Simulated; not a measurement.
NaCl (rock salt, Fm-3m) under volume change, LDA (plane waves, PAW), scaled uniformly.

| V (Å³/atom) | E − E(relaxed) (meV/atom) | P (GPa) | gap on the k-mesh (eV) |
|---|---|---|---|
| 18.558 | 19.8 | 3.78 | 5.51 |
| 19.170 | … | … | … |
| 19.782 | … | … | … |
| 20.394 | 0.0 | 0.00 | 5.07 |
| 21.006 | 1.7 | -0.88 | 4.95 |
| 21.617 | 6.6 | -1.63 | 4.83 |
| 22.229 | 14.0 | -2.25 | 4.72 |

### Question
Complete the blanks.

### Answer

- 19.170, E − E(relaxed) (meV/atom): 8.3
- 19.170, P (GPa): 2.30
- 19.170, gap on the k-mesh (eV): 5.36
- 19.782, E − E(relaxed) (meV/atom): 1.9
- 19.782, P (GPa): 1.05
- 19.782, gap on the k-mesh (eV): 5.21

### Question
What does a third-order Birch–Murnaghan fit give for V₀, B₀ and B′?

### Answer
V₀ = 20.39 Å³/atom, B₀ = 32.0 GPa, B′ = 4.7.

### Question
How does the gap respond to pressure near equilibrium?

### Answer
dE_g/d ln V ≈ -4.3 eV, so dE_g/dP = −(dE_g/d ln V)/B₀ ≈ 140 meV/GPa (for the gap sampled on this mesh).

The LDA relaxation kept the symmetry of its start; phonons on a q-mesh show no instability.

Potentials: the later of the program's two PAW sets.
